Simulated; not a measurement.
## Ti$_{2}$O as a host for H

Theory: DFT PBE+U+D3(BJ), scalar-relativistic, plane waves, PAW.

Plane waves to 420 eV, a k mesh through Γ of 12×12×8 on the computed 3-atom cell and Gaussian smearing (0.10 eV); U_eff Ti 4.00 eV on the d shells (Löwdin-orthogonalised atomic orbitals); no spin polarisation for the host; each changed cell takes a mesh and smearing chosen by its own gap and starts from the host's moments or customary ones, or runs without spin. Cells and atoms are relaxed to the nearest stationary point that keeps the symmetry of their start (forces under 0.02 to 0.04 eV/Å, stress under 0.1 to 0.2 GPa); energies are at zero smearing, without zero-point or thermal terms.

Relaxed host (gap on the mesh 0 eV):

```yaml
crystal:
  lattice:
    - [2.95689, 0.00000, 0.00000]
    - [-1.47845, 2.56075, 0.00000]
    - [0.00000, 0.00000, 4.83304]
  atoms:
    - { symbol: Ti, position: [0.66667, 0.33333, 0.26967] }
    - { symbol: Ti, position: [0.33333, 0.66667, 0.73033] }
    - { symbol: O, position: [0.00000, 0.00000, 0.00000] }
```

Cases: (1) 1 H in a 1×1×1 repeat of the cell, at (0.000 0.000 0.500) in fractions of that repeat, 2.04 Å from the nearest atom of the relaxed host.

The table gives the energy per H taken from half an H2 molecule (negative: uptake is favourable), the swelling and the final surroundings.

| case | formula | energy per H (eV) | ΔV (%) | principal strains (%) | nearest host atoms of the first H | gap (eV) | moment (μB/cell) |
| --- | --- | --- | --- | --- | --- | --- | --- |
| 1 | Ti2HO | -0.95 | +6.8 | +6.1 +0.3 +0.3 | 6 (Ti) from 2.10 Å | 0 | 1.0 |

Each ion keeps what symmetry its start has, so a lower place off a symmetric site can be missed, above all for H.

Relaxed structure of case 1:

```yaml
crystal:
  lattice:
    - [2.96631, 0.00000, 0.00000]
    - [-1.48315, 2.56890, 0.00000]
    - [0.00000, 0.00000, 5.12931]
  atoms:
    - { symbol: Ti, position: [0.66667, 0.33333, 0.26364] }
    - { symbol: Ti, position: [0.33333, 0.66667, 0.73636] }
    - { symbol: O, position: [0.00000, 0.00000, 0.00000] }
    - { symbol: H, position: [0.00000, 0.00000, 0.50000] }
```

The state reached may not be the lowest one. Spin polarisation was left out for Ti2O (a zero moment there is imposed), and a magnetic state may lie lower.

Cost: 2 runs of about 2.3 core-minutes in all, on Arm Neoverse V1 (shared hosts).